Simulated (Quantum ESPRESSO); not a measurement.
## Band energies of Ge3Te2Se

```
CELL_PARAMETERS angstrom
      4.09838     0.00000     0.00000
     -2.04919     3.54930     0.00000
      0.00000     0.00000    10.05669
ATOMIC_POSITIONS crystal
  Ge 0.00000 0.00000 0.50000
  Ge 0.33333 0.66667 0.15183
  Ge 0.66667 0.33333 0.84817
  Se 0.00000 0.00000 0.00000
  Te 0.33333 0.66667 0.67419
  Te 0.66667 0.33333 0.32581
```

PBE (Quantum ESPRESSO, PseudoDojo norm-conserving, 86 Ry, no spin-orbit coupling); path ΓMKΓALHA,LM,KH; energies in eV from the valence-band maximum.

```csv
k (1/Å),point,band 41,band 42,band 43,band 44,band 45,band 46,band 47,band 48
0.00,Γ,-1.69,-1.56,-1.56,-0.69,-0.58,0.91,0.91,0.97
0.44,,-2.48,-2.29,-1.87,-1.14,-0.66,0.74,0.91,1.49
0.89,M,-3.48,-2.85,-2.49,-2.00,-1.97,1.64,1.88,2.03
1.14,,-3.52,-3.35,-3.20,-1.06,-0.98,0.47,0.77,2.72
1.40,K,-3.02,-3.02,-2.49,-2.42,-2.42,2.20,2.34,2.34
1.57,,-3.78,-2.39,-2.36,-2.21,-1.61,1.29,1.80,2.16
2.08,,-2.57,-1.73,-1.50,-1.28,-0.99,1.22,1.35,1.78
2.42,Γ,-1.69,-1.56,-1.56,-0.69,-0.58,0.91,0.91,0.97
2.42,A,-1.62,-1.45,-1.45,-1.23,0.00,0.23,0.23,0.36
2.77,,-2.54,-1.97,-1.49,-1.47,-0.60,1.06,1.08,1.59
3.30,L,-3.45,-3.33,-1.74,-1.68,-0.05,0.22,0.25,0.26
3.64,,-3.84,-3.45,-1.48,-1.33,-0.96,0.45,1.42,1.53
3.81,H,-4.50,-4.50,-0.91,-0.82,-0.82,0.43,0.80,0.80
4.07,,-3.70,-3.55,-1.85,-1.80,-0.72,0.84,1.65,1.67
4.45,,-2.65,-2.30,-1.21,-1.14,-0.85,0.42,1.08,1.40
4.71,,-1.78,-1.72,-1.18,-0.84,-0.64,0.30,1.00,1.32
4.84,A,-1.62,-1.45,-1.45,-1.23,0.00,0.23,0.23,0.36
4.84,L,-3.45,-3.33,-1.74,-1.68,-0.05,0.22,0.25,0.26
5.15,M,-3.48,-2.85,-2.49,-2.00,-1.97,1.64,1.88,2.03
5.15,K,-3.02,-3.02,-2.49,-2.42,-2.42,2.20,2.34,2.34
5.46,H,-4.50,-4.50,-0.91,-0.82,-0.82,0.43,0.80,0.80
```

The PBE gap is 0.22 eV and nearly direct: the edges lie at A and L, the smallest direct gap within 0.02 eV of it. Another conduction extremum on the path lies within 0.02 eV, too close to call.

Spin-orbit coupling is left out, which matters for elements this heavy: edges can move by tenths of an eV. So small a PBE gap in heavy elements may be inverted, where one-shot corrections to single bands mislead.

Geometry relaxed with PBEsol.

The structure is a Materials Project entry; no match was found in the copy of COD used, and its stability was not checked.
